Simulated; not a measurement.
A relaxation computed with an electronic-structure code, from input to last step.

```yaml
crystal:
  lattice:
    - [3.6801314691, 0.0, 0.0]
    - [-1.8400657345, 3.1870873415, 0.0]
    - [0.0, 0.0, 4.2843547512]
  atoms:
    - { symbol: Cd, position: [0.3333333333, 0.6666666667, 0.0] }
    - { symbol: H, position: [0.0, 0.0, 0.5568] }
    - { symbol: O, position: [0.6666666667, 0.3333333333, 0.4337] }
    - { symbol: F, position: [0.0, 0.0, 0.925] }
basis:
  ecutwfc: 420
kpoints:
  mp_grid: { grid: [6, 6, 4] }
hamiltonian:
  xc: pbe
scf:
  occupations: { method: gaussian, width: 0.1 }
  lower_state_search: "off"
output:
  forces: true
  stress: true
  eigenvalues: true
relax:
  adjacent_minimum: "off"
  f_tol: 0.04
  max_steps: 70
  cell: { stress_tol: 0.4 }
```

```bash
dft run input.yaml --threads 1 --pin off --max-ram 2560MiB --backend cpu --events-out ev --progress --plain --runs-dir out
```

All numbers below come from DFT PBE, scalar-relativistic, plane waves, PAW.

Of 22 frames 10 are shown, positions in Å and forces in eV/Å; the SCF threshold varies from step to step. Steps run on the plane waves of an earlier cell, with a Pulay correction in the pressure. The basis is chosen afresh for the last frame, the zero of the energies, and at times for earlier ones too; energy and pressure can step there, also at an unchanged geometry. Here that happened at steps 13 (-12 meV/atom, 1.2 GPa), 18 (-7 meV/atom, 0.2 GPa); frames between the last choice of the basis and such a step carry an error that grows, as the cell changes, to that size. The mark taken_back stands on steps that the optimiser undid. 

```xyz
4
Lattice="3.6801 0.0000 0.0000 -1.8401 3.1871 0.0000 0.0000 0.0000 4.2844" Properties=species:S:1:pos:R:3:forces:R:3 pbc="T T T" step=1 free_energy_over_end_meV_per_atom=849.72 pressure_GPa=-7.30
Cd    0.0000    2.1247    0.0000    0.0000    0.0000    1.5265
H     0.0000    0.0000    2.3855    0.0000    0.0000   -0.0546
O     1.8401    1.0624    1.8581    0.0000    0.0000   -0.1820
F     0.0000    0.0000    3.9630    0.0000    0.0000   -1.2898
4
Lattice="3.5593 0.0000 0.0000 -1.7796 3.0824 0.0000 0.0000 0.0000 3.9150" Properties=species:S:1:pos:R:3:forces:R:3 pbc="T T T" step=3 free_energy_over_end_meV_per_atom=532.64 pressure_GPa=-0.79
Cd    0.0000    2.0549    0.3291    0.0000    0.0000    1.7234
H     0.0000    0.0000    2.0770    0.0000    0.0000    1.7051
O     1.7796    1.0275    1.6314    0.0000    0.0000   -0.6924
F     0.0000    0.0000    3.4617    0.0000    0.0000   -2.7369
4
Lattice="3.5900 0.0000 0.0000 -1.7950 3.1090 0.0000 0.0000 0.0000 3.9353" Properties=species:S:1:pos:R:3:forces:R:3 pbc="T T T" step=6 free_energy_over_end_meV_per_atom=177.65 pressure_GPa=1.23
Cd    0.0000    2.0727    0.6380    0.0000    0.0000    0.5248
H     0.0000    0.0000    2.1596    0.0000    0.0000    2.1411
O     1.7950    1.0363    1.5462    0.0000    0.0000   -1.1220
F     0.0000    0.0000    3.1942    0.0000    0.0000   -1.5436
4
Lattice="3.5578 0.0000 0.0000 -1.7789 3.0811 0.0000 0.0000 0.0000 4.3533" Properties=species:S:1:pos:R:3:forces:R:3 pbc="T T T" step=8 free_energy_over_end_meV_per_atom=55.42 pressure_GPa=5.06
Cd    0.0000    2.0541    0.8130    0.0000    0.0000    0.0502
H     0.0000    0.0000    2.5448    0.0000    0.0000   -0.7703
O     1.7789    1.0270    1.4972    0.0000    0.0000   -0.2937
F     0.0000    0.0000    3.4837    0.0000    0.0000    1.0133
4
Lattice="3.5851 0.0000 0.0000 -1.7925 3.1048 0.0000 0.0000 0.0000 4.7817" Properties=species:S:1:pos:R:3:forces:R:3 pbc="T T T" step=10 free_energy_over_end_meV_per_atom=24.19 pressure_GPa=0.48
Cd    0.0000    2.0698    0.9383    0.0000    0.0000   -0.0213
H     0.0000    0.0000    2.8785    0.0000    0.0000   -0.0366
O     1.7925    1.0349    1.5144    0.0000    0.0000   -0.0371
F     0.0000    0.0000    3.8282    0.0000    0.0000    0.0949
4
Lattice="3.6011 0.0000 0.0000 -1.8006 3.1187 0.0000 0.0000 0.0000 4.7788" Properties=species:S:1:pos:R:3:forces:R:3 pbc="T T T" step=13 free_energy_over_end_meV_per_atom=12.61 pressure_GPa=1.28
Cd    0.0000    2.0791    0.9402    0.0000    0.0000   -0.0092
H     0.0000    0.0000    2.8883    0.0000    0.0000   -0.0089
O     1.8006    1.0396    1.4867    0.0000    0.0000    0.0077
F     0.0000    0.0000    3.8386    0.0000    0.0000    0.0104
4
Lattice="3.6067 0.0000 0.0000 -1.8034 3.1235 0.0000 0.0000 0.0000 5.0400" Properties=species:S:1:pos:R:3:forces:R:3 pbc="T T T" step=15 free_energy_over_end_meV_per_atom=7.55 pressure_GPa=0.42
Cd    0.0000    2.0823    1.0084    0.0000    0.0000   -0.0042
H     0.0000    0.0000    3.0849    0.0000    0.0000   -0.0996
O     1.8034    1.0412    1.5302    0.0000    0.0000   -0.0046
F     0.0000    0.0000    4.0306    0.0000    0.0000    0.1089
4
Lattice="3.6106 0.0000 0.0000 -1.8053 3.1268 0.0000 0.0000 0.0000 5.1272" Properties=species:S:1:pos:R:3:forces:R:3 pbc="T T T" step=17 free_energy_over_end_meV_per_atom=8.46 pressure_GPa=0.00
Cd    0.0000    2.0846    1.0302    0.0000    0.0000   -0.0006
H     0.0000    0.0000    3.1520    0.0000    0.0000   -0.0033
O     1.8053    1.0423    1.5402    0.0000    0.0000    0.0000
F     0.0000    0.0000    4.0989    0.0000    0.0000    0.0042
4
Lattice="3.6080 0.0000 0.0000 -1.8040 3.1247 0.0000 0.0000 0.0000 5.3157" Properties=species:S:1:pos:R:3:forces:R:3 pbc="T T T" step=20 free_energy_over_end_meV_per_atom=2.46 pressure_GPa=0.22 taken_back
Cd    0.0000    2.0831    1.0467    0.0000    0.0000    0.0530
H     0.0000    0.0000    3.3231    0.0000    0.0000   -0.1531
O     1.8040    1.0416    1.5463    0.0000    0.0000    0.0290
F     0.0000    0.0000    4.2661    0.0000    0.0000    0.0712
4
Lattice="3.6096 0.0000 0.0000 -1.8048 3.1260 0.0000 0.0000 0.0000 5.2694" Properties=species:S:1:pos:R:3:forces:R:3 pbc="T T T" step=22 free_energy_over_end_meV_per_atom=0.00 pressure_GPa=0.05
Cd    0.0000    2.0840    1.0665    0.0000    0.0000    0.0029
H     0.0000    0.0000    3.2559    0.0000    0.0000    0.0176
O     1.8048    1.0420    1.5692    0.0000    0.0000   -0.0148
F     0.0000    0.0000    4.2020    0.0000    0.0000   -0.0057
```

The start puts this composition into another compound's structure type, which needn't suit it. At the end the space group is P3m1 (tolerance 0.05 Å).

Time: 47 s on 1 thread of Intel(R) Xeon(R) Platinum 8488C (Sapphire Rapids), with other jobs on the host, peak memory 0.41 GiB.

The k mesh is coarse.